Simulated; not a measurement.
Relaxed NbN (rock salt):

```
NbN
1.0
    0.00000     4.42125     4.42125
    2.21063     2.21063     4.42125
    2.21063     2.21063     0.00000
N Nb
2 2
Cartesian
  0.00000   0.00000   0.00000
  2.21063   4.42125   6.63188
  2.21063   6.63188   6.63188
  2.21063   4.42125   4.42125
```

The atoms are displaced by Q × the pattern below (from a DFPT mode at X = (0.5, 0.5, 0.0), largest move 1; Q in Å), at fixed cell. It is one choice among 2 degenerate patterns. (q is in reciprocal vectors of the primitive cell; the cell shown is doubled to hold the pattern.)

```tsv
atom	x	y	z
N1	0.000	-0.955	0.000
N2	0.000	0.955	0.000
Nb3	0.000	1.000	0.000
Nb4	0.000	-1.000	0.000
```

The numbers are results of PBE (plane waves to 420 eV, PAW, scalar-relativistic), not measurements. k mesh 18×18×18 (Γ-centred), Fermi-Dirac smearing 0.05 eV. E stands for the smeared free energy. With partly filled bands, energies and forces of such displacements shift with the k mesh and the smearing. NbN is run without spin polarisation. NbN was relaxed with its symmetry unable to fall. This is a high-temperature form of NbN. The zero of ΔE is the undisplaced structure. The last digit holds for this mesh only.

```
Q (Å)   ΔE (meV/cell)
------  -------------
-0.275          387.1
-0.229          162.8
-0.183           29.1
-0.138          -28.5
-0.092          -29.8
-0.046           -7.6
0.000             0.0
0.046            -7.6
0.092           -29.8
0.138           -28.5
0.183            29.1
0.229           162.8
0.275           387.1
```

Q: Is this a single well or a double well?

A: A double well: the undisplaced structure is a maximum between two minima.

Q: By a smooth curve through the points, how far does the most displaced atom move to reach the deepest minimum?

A: 0.115 Å from zero.

Q: By a smooth curve, how deep is the well, measured from the undisplaced structure?

A: 36 meV/cell, cell held fixed.

(A displaced cell: forces are minus the slopes of the energy, force constants its curvatures, and phonons follow from these.)
